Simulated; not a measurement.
According to DFT-PBEsol with PAW potentials, TiGe2 in the orthorhombic phase (Fddd; Ti on 8b, Ge on 16f) relaxes to a = 5.000 Å, b = 8.533 Å, c = 8.717 Å. Its formation energy from the elements is -0.52 eV/atom, with no fitted shifts.

Electronic character: metallic (no gap). Gap from PBEsol with spin–orbit coupling: none (metallic).

An equation-of-state fit gives a bulk modulus of 1230 kbar. The highest mode at Γ lies at 316 cm⁻¹.

The first step of the workflow began from a Materials Project structure, measured or hypothetical; the Crystallography Open Database files this formula in space group No. 70, but the cells were not matched. Its standing as an ambient phase is unchecked. Symmetry was held in the PBEsol relaxation; of distortions, only those at the zone centre were tested. No spin polarisation was allowed. As this level gives no gap, phonon frequencies hold no LO–TO term and depend on the k-mesh and smearing (Fermi–Dirac, 0.1 eV here). The references are the lowest solids computed at this level, not always the standard phases. Scalar-relativistic: spin–orbit coupling is off unless named, which matters more the heavier the elements.

Potentials: the later of the program's two PAW sets.
